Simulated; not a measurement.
Relaxed hypothetical YbSi2 (fluorite):

```
CELL_PARAMETERS angstrom
      0.00000     3.22867     3.22867
      3.22867     0.00000     3.22867
      3.22867     3.22867     0.00000
ATOMIC_POSITIONS crystal
  Yb 0.00000 0.00000 0.00000
  Si 0.25000 0.25000 0.25000
  Si 0.75000 0.75000 0.75000
```

In each cell atom 1 (Yb, nearest neighbour Si at 2.796 Å; its periodic images, 4.6 Å or more away, move with it) moves by s·(-0.577, -0.577, -0.577) (towards the nearest neighbour), the rest being held.

The numbers are results of PBE (plane waves to 420 eV, PAW, scalar-relativistic), not measurements. k mesh 10×10×10 (Γ-centred), Fermi-Dirac smearing 0.05 eV. The energy includes the smearing's −TS. With partly filled bands, energies and forces of such displacements shift with the k mesh and the smearing. The PAW data are the program's earlier set. YbSi2 is run without spin polarisation. YbSi2 was placed on the fluorite prototype; in this space group it isn't among the measured cells at hand, so it is a hypothetical phase, unless it forms under other conditions. YbSi2 was relaxed with its symmetry unable to fall. The f-shell state is unchecked: a lower one may exist. ΔE is measured from the undisplaced structure.

The scan covers s from -0.560 to 0.560 Å in 11 points.

### Question
Is this a single well or a double well?

### Answer
A single well with its minimum at or next to zero displacement.

### Question
Is the energy the same for equal positive and negative displacements?

### Answer
Even: the same for both signs. With its periodic images moving along, the atom's site symmetry in this cell is m-3m.

### Question
What force acts on the atom along the line at s = -0.560 Å?

### Answer
7.07 eV/Å.

### Question
What is the energy change at s = 0.560 Å?

### Answer
1676 meV/cell.

(A displaced cell: forces are minus the slopes of the energy, force constants its curvatures, and phonons follow from these.)
